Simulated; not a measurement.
GaN (zinc blende, F-43m) under volume change, DFT-LDA with PAW potentials, scaled uniformly.

```json
[
 {"V (Å³/atom)": "10.059", "E − E(relaxed) (meV/atom)": "?", "P (GPa)": "?", "gap on the k-mesh (eV)": "?"},
 {"V (Å³/atom)": "10.390", "E − E(relaxed) (meV/atom)": "28.1", "P (GPa)": "14.32", "gap on the k-mesh (eV)": "2.36"},
 {"V (Å³/atom)": "10.722", "E − E(relaxed) (meV/atom)": "6.6", "P (GPa)": "6.59", "gap on the k-mesh (eV)": "2.16"},
 {"V (Å³/atom)": "11.054", "E − E(relaxed) (meV/atom)": "0.0", "P (GPa)": "0.00", "gap on the k-mesh (eV)": "1.96"},
 {"V (Å³/atom)": "11.385", "E − E(relaxed) (meV/atom)": "5.9", "P (GPa)": "-5.60", "gap on the k-mesh (eV)": "1.77"},
 {"V (Å³/atom)": "11.717", "E − E(relaxed) (meV/atom)": "22.6", "P (GPa)": "-10.36", "gap on the k-mesh (eV)": "1.58"},
 {"V (Å³/atom)": "12.048", "E − E(relaxed) (meV/atom)": "?", "P (GPa)": "?", "gap on the k-mesh (eV)": "?"}
]
```

Task: Complete the blanks.

Result: 
- 10.059, E − E(relaxed) (meV/atom): 66.8
- 10.059, P (GPa): 23.41
- 10.059, gap on the k-mesh (eV): 2.57
- 12.048, E − E(relaxed) (meV/atom): 48.3
- 12.048, P (GPa): -14.41
- 12.048, gap on the k-mesh (eV): 1.40

Task: What does a third-order Birch–Murnaghan fit give for V₀, B₀ and B′?

Result: V₀ = 11.05 Å³/atom, B₀ = 202 GPa, B′ = 4.4.

Task: How does the gap respond to pressure near equilibrium?

Result: dE_g/d ln V ≈ -6.5 eV, so dE_g/dP = −(dE_g/d ln V)/B₀ ≈ 32 meV/GPa (for the gap sampled on this mesh).

The LDA relaxation kept the symmetry of its start; phonons on a q-mesh show no instability. Spin–orbit coupling is left out wherever it is not named.

Potentials: the earlier of the program's two PAW sets. The files were generated under PBE; for other functionals the program regenerates the frozen cores, and for LDA and PBEsol the local potential too.
